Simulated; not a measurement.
A generated cell, in the space group of a known form (sites not compared), of KI: Fm-3m (No. 225), cF8, rock salt type; a = b = c = 7.092 Å, α = β = γ = 90.00°; I 4a (0.000, 0.000, 0.000); K 4b (0.500, 0.500, 0.500). Method: r2SCAN (plane waves to 500 eV, PAW, scalar-relativistic). Element references, the lowest calculated here: K (C2/m, a very slightly distorted form of the ambient body-centred cubic structure), I (Cmce).

Question: Give the formation energy of this Fm-3m form of KI from the elements at the level r2SCAN.

Answer: -1.71 eV/atom.

A lower structure of this composition may exist. A known form of KI has the same space group; whether the sites agree was not checked.

Static energies, no anion corrections, no zero-point energy. Values are rounded to 0.01 eV/atom. Not shown to be the ambient phase of their composition (a lower form may be missing, and a cell relaxed within its start's symmetry can be a saddle point): KI (Fm-3m). Spin-orbit coupling is missing from these energies, which matters for elements this heavy. The compounds carry no spin polarisation.
